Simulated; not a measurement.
SiO₂ (space group Pbcn)

```
CELL_PARAMETERS angstrom
      4.08150     0.00000     0.00000
      0.00000     5.04075     0.00000
      0.00000     0.00000     4.49591
ATOMIC_POSITIONS crystal
  Si 0.50000 0.34791 0.75000
  Si 0.50000 0.65209 0.25000
  Si 0.00000 0.15209 0.25000
  Si 0.00000 0.84791 0.75000
  O  0.26842 0.61715 0.58016
  O  0.73158 0.38285 0.41984
  O  0.23158 0.88285 0.08016
  O  0.76842 0.11715 0.91984
  O  0.76842 0.88285 0.41984
  O  0.23158 0.11715 0.58016
  O  0.73158 0.61715 0.91984
  O  0.26842 0.38285 0.08016
```

The slice is a (010) plane (indices of the conventional cell) through the point (0.732, 0.617, 0.920) (fractional), spanned by u = [100] and v = [001] in vectors of this cell: u (4.08 Å) and v (4.50 Å, at 90° to u). It covers one period; positions are fractions (u, v).

Level of theory: PBEsol (plane waves to 420 eV, PAW, scalar-relativistic). k mesh 7×5×6. Inside the PAW spheres the values are not all-electron values, and peaks at nuclei hang on which shells count as valence. SiO2 was relaxed with its symmetry unable to fall. This structure of SiO2 comes from the Materials Project and is of the α-PbO₂ type, with six-coordinate Si: that of seifertite, a high-pressure phase, not of quartz.

Three fields on this plane, each scaled to ten steps between its own extremes (0 low, 9 high; the total valence density on a logarithmic scale, the potential cut 8 eV below its top; x marks points blanked near nuclei; v = 0 in the bottom row):

Map A
```
|xxxxx63100000000000000148xxxx|
|xxxxx32100000000000000137xxxx|
|xxxx2210000000000000000259xxx|
|xxx000000000000000000001257xx|
|21000000000000001211000012343|
|100000000000000xx443210000111|
|0000000000011xxxxxx7420000000|
|000000000112xxxxxxxx731000000|
|00000000013xxxxxxxxxx52100000|
|00000000124xxxxxxxxxx63100000|
|00000000125xxxxxxxxxx62100000|
|00000000125xxxxxxxxxx42100000|
|000000000249xxxxxxxxx31100000|
|000000000136xxxxxxxx211000000|
|0000000001246xxxxxx0000000000|
|00000000001234542100000000000|
|000000000001122210000xxxx0000|
|0000000000001111000xxxxxxx000|
|0000000000000000000xxxxxxxx00|
|000000000000000000xxxxxxxxx00|
|000000000000000000xxxxxxxxxx0|
|000000000000000000xxxxxxxxxx0|
|000000000000000000xxxxxxxxx00|
|0000000000000000000xxxxxxxx00|
|11110000000000000000xxxxxx000|
|122211000000000000000xxx00001|
|35543210000000000000000000001|
|xxx863100000000000000000100xx|
|xxxx9521000000000000000122xxx|
|xxxxx73100000000000000123xxxx|
|xxxxx84100000000000000136xxxx|
|xxxxx84100000000000000148xxxx|
```

Map B
```
|xxxxx04455556677666655440xxxx|
|xxxxx03333445666666665440xxxx|
|xxxx0122223445666666655430xxx|
|xxx001111223444555555555420xx|
|00012111112223434454555544300|
|444322111111200xx004455555554|
|5544332211110xxxxxx0345555555|
|665543322220xxxxxxxx044556666|
|66655444332xxxxxxxxxx24556666|
|76766555541xxxxxxxxxx04556666|
|77777666652xxxxxxxxxx03445566|
|77777777763xxxxxxxxxx02334456|
|677888888760xxxxxxxxx00012345|
|567889999873xxxxxxxx000000024|
|4678899999872xxxxxx0000000002|
|35688999998764000000000000000|
|146789999998754100000xxxx0000|
|0257899999987630000xxxxxxx000|
|0146899999987530000xxxxxxxx00|
|004688999998752000xxxxxxxxx00|
|003678999998752000xxxxxxxxxx0|
|003678999998752000xxxxxxxxxx0|
|004688999998752000xxxxxxxxx00|
|0146899999987630000xxxxxxxx00|
|01468999999986410000xxxxxx000|
|035678999999875300000xxx00000|
|00057899999987642000000000000|
|xxx047899999877541000000000xx|
|xxxx0678999888765320000000xxx|
|xxxxx16788888776654321000xxxx|
|xxxxx06677777777665443220xxxx|
|xxxxx05566667777666555330xxxx|
```

Map C
```
|xxxxx97643222222222334579xxxx|
|xxxxx87543333333333334578xxxx|
|xxxx9865433334444444445689xxx|
|xxx987654444555555554456789xx|
|99877654445566777766555567789|
|776655444556789xx987655555667|
|5555444445678xxxxxx9765444555|
|444333345678xxxxxxxx876544444|
|33332334568xxxxxxxxxx86543333|
|22222234568xxxxxxxxxx86543222|
|22222233568xxxxxxxxxx87543322|
|33222223468xxxxxxxxxx87543333|
|333222234579xxxxxxxxx86544333|
|443322223568xxxxxxxx976554444|
|4443322234578xxxxxx9876555555|
|54433222234567899998876555555|
|544332111234567788877xxxx5555|
|5443221111234556677xxxxxxx565|
|5443211000123445666xxxxxxxx55|
|543321000001234455xxxxxxxxx55|
|543221000001233455xxxxxxxxxx5|
|443221000001234455xxxxxxxxxx5|
|543321000011234455xxxxxxxxx55|
|5543321000122345555xxxxxxxx66|
|66544321111233455565xxxxxx777|
|877654321122344555555xxx77888|
|99876543222233445555556678999|
|xxx976532222334444555567899xx|
|xxxx9764322233344444456789xxx|
|xxxxx86533222333333345678xxxx|
|xxxxx97543222223333344679xxxx|
|xxxxx97643222222222334679xxxx|
```

Assign the maps to these fields: density of the highest valence band (whole band, smooth part); valence electron density; electrostatic potential energy of an electron, from the cell's mean.

A is the density of the highest valence band (whole band, smooth part); B is the electrostatic potential energy of an electron, from the cell's mean; C is the valence electron density.
